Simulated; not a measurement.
## Screening candidate structures of Sn2GeTe4

Method: DFT PBE, scalar-relativistic, plane waves, PAW. The screen uses 420 eV, coarse Γ-centred meshes (up to 0.6 Å⁻¹ on the start cell), Gaussian smearing of 0.2 eV, tolerances of 0.08 eV/Å and 0.8 GPa and 16 steps at most, with the symmetry of each start kept. No spin polarisation. Energies are free energies per atom, good to about 0.1 eV/atom between metallic cells, end volumes are rough, and groups of ends are read at 0.1 Å.

The candidates are structure types from databases with the species swapped, cells proposed by chemical analogy and random cells on Wyckoff sites, with guessed sizes.

```
 #                    made from                                sites  V start (Å³/atom)
 1   proposed by analogy (C2/m)              Sn 4i; Ge 2a; Te 4i, 4i               29.0
 2    proposed by analogy (R3m)  Sn 3a, 3a; Ge 3a; Te 3a, 3a, 3a, 3a               29.1
 3        random sites (P6/mmm)              Sn 2e; Ge 1a; Te 3f, 1b               30.1
 4        random sites (I4/mmm)                  Sn 4c; Ge 2a; Te 8j               36.4
 5        Cu2GeSe4 cell (I-42m)                  Sn 4d; Ge 2b; Te 8i               31.6
 6        random sites (P6/mmm)                  Sn 2c; Ge 1a; Te 4h               29.5
 7         BaIn2Te4 cell (I422)                  Sn 4c; Ge 2a; Te 8j               36.8
 8        random sites (P6/mmm)              Sn 2e; Ge 1b; Te 3f, 1a               29.2
 9         random sites (P-62m)              Sn 2d; Ge 1b; Te 3f, 1a               35.6
10          random sites (R-3m)              Sn 6c; Ge 3b; Te 9d, 3a               37.7
11         random sites (P-6m2)              Sn 2i; Ge 1f; Te 2i, 2h               37.2
12         LiTa2S4 cell (P-3m1)              Sn 2c; Ge 1b; Te 2d, 2d               27.6
13   proposed by analogy (R-3m)              Sn 6c; Ge 3a; Te 6c, 6c               29.1
14         random sites (F-43m)             Sn 4a, 4d; Ge 4c; Te 16e               35.7
15          Cu2WS4 cell (I-42m)                  Sn 4c; Ge 2a; Te 8i               33.2
16          random sites (R-3m)              Sn 6c; Ge 3a; Te 9e, 3b               30.1
17  proposed by analogy (Fd-3m)                Sn 16d; Ge 8a; Te 32e               29.1
18  proposed by analogy (I-42m)                  Sn 4d; Ge 2a; Te 8i               29.1
19          random sites (P4mm)                  Sn 2c; Ge 1b; Te 4e               36.0
20           K4CdP2 cell (R-3m)              Sn 6c; Ge 3b; Te 6c, 6c               36.9
21          random sites (P6mm)              Sn 2b; Ge 1a; Te 2b, 2b               36.2
22        HfV2Ga4 cell (I4/mmm)                  Sn 4d; Ge 2a; Te 8h               26.5
23        random sites (P6/mmm)              Sn 2d; Ge 1a; Te 3f, 1b               34.5
24        CdIn2Se4 cell (P-42m)                  Sn 2f; Ge 1a; Te 4n               33.4
25        random sites (P6/mmm)              Sn 2e; Ge 1b; Te 3g, 1a               36.4
```

Question: Which candidates end lowest after the short relaxation, and how do the others rank?

Answer: The lowest end has space group R-3m (No. 166) and 31.0 Å³/atom; only candidate 13 reaches it. The lowest start before relaxing, candidate 13, is that one. 5 other ends lie within 0.1 eV/atom of it, so the top isn't resolved yet.

| # | E start (eV/atom) | E end (eV/atom) | end group | V end (Å³/atom) | finished | same end as |
| --- | --- | --- | --- | --- | --- | --- |
| 13 | 0.03 | 0.00 | R-3m | 31.0 | yes | - |
| 2 | 0.05 | 0.01 | R3m | 31.2 | yes | - |
| 1 | 0.13 | 0.03 | C2/m | 32.2 | yes | - |
| 17 | 0.33 | 0.06 | Fd-3m | 35.3 | yes | - |
| 12 | 0.36 | 0.06 | P-3m1 | 32.6 | yes | - |
| 15 | 0.76 | 0.10 | I-42m | 34.9 | yes | - |
| 24 | 0.39 | 0.17 | P-42m | 37.8 | yes | - |
| 18 | 1.24 | 0.17 | I-42m | 37.7 | yes | - |
| 5 | 0.65 | 0.17 | I-42m | 37.0 | yes | 18 |
| 23 | 0.33 | 0.20 | P6/mmm | 29.3 | yes | - |
| 7 | 0.33 | 0.21 | I422 | 33.7 | yes | - |
| 20 | 0.64 | 0.23 | R-3m | 31.6 | yes | - |
| 22 | 0.56 | 0.28 | I4/mmm | 32.8 | yes | - |
| 21 | 1.13 | 0.38 | P6mm | 33.8 | yes | - |
| 11 | 8.10 | 0.43 | P-6m2 | 45.5 | stopped early | - |
| 6 | 1.02 | 0.43 | P6/mmm | 35.2 | yes | - |
| 10 | 0.64 | 0.44 | R-3m | 28.9 | yes | - |
| 16 | 0.51 | 0.44 | R-3m | 29.1 | yes | 10 |
| 9 | 0.66 | 0.55 | P6/mmm | 30.9 | yes | - |
| 19 | 5.94 | 0.60 | P4mm | 43.3 | yes | - |
| 3 | 3.29 | 0.64 | P6/mmm | 55.1 | yes | - |
| 25 | 2.05 | 0.64 | P6/mmm | 53.9 | yes | 3 |
| 4 | 2.75 | 0.66 | I4/mmm | 42.0 | yes | - |
| 14 | 1.36 | 0.89 | F-43m | 40.4 | yes | - |
| 8 | 4.94 | 0.93 | P6/mmm | 58.5 | yes | - |

Energies count from the lowest end; groups are read at 0.1 Å. Cells stopped early, at the step cap or the time limit, are upper bounds. Ends are matched loosely, so a merged end can be a slightly distorted copy, and ends listed apart can be strained forms of one structure.

No dispersion correction is applied, so the spacing and binding between layers, chains or molecules are poorly described (R-3m, R3m), and this can change margins and order among such cells. Spin–orbit coupling, which can matter for Te, is left out. The runs shown took about 51 CPU minutes on Intel(R) Xeon(R) Processor @ 2.70GHz, a shared host. Some types were kept out of the candidates beforehand, so the set may lack a known form.
